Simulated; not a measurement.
V₂OS₂:
```xyz
5
Lattice="3.8666 0.0000 0.0000 0.0000 3.8666 0.0000 0.0000 0.0000 33.0000" Properties=species:S:1:pos:R:3 pbc="T T F"
O      0.0000     0.0000    16.5000
V      1.9333     0.0000    16.5000
V      0.0000     1.9333    16.5000
S      1.9333     1.9333    18.0632
S      1.9333     1.9333    14.9368
```
The run is spin-polarised; directions of the spins, atom by atom: 0 ↑ ↓ 0 0.
Free-standing layer in the xy plane with vacuum along z and no interaction between images.

Relaxed with r²SCAN+D4.

### Question
All from the unnamed program at the r²SCAN+D4 level (PAW), unless another level is named. Give the electronic character.

### Answer
metallic.

### Question
Next, the work function?

### Answer
6.22 eV.

Space group P4/mmm (V2Se2O-type). The layer was typed in or built on a layer type; whether it exists free-standing was not checked. The r²SCAN+D4 relaxation kept the symmetry of its start, as lowered by the spin order; its stability against distortions is not shown here. Magnetic state: antiferromagnetic, chosen from 5 collinear starts compared on coarse meshes (ties went to the first, and starts can fall back to one state), not a proven ground state. Other orbital occupations within this spin state were not tried. No Hubbard U is applied. The compound may be a true metal, but semilocal functionals without U, or a wrong spin order, can also close a gap.

Potentials: the later of the program's two PAW sets.
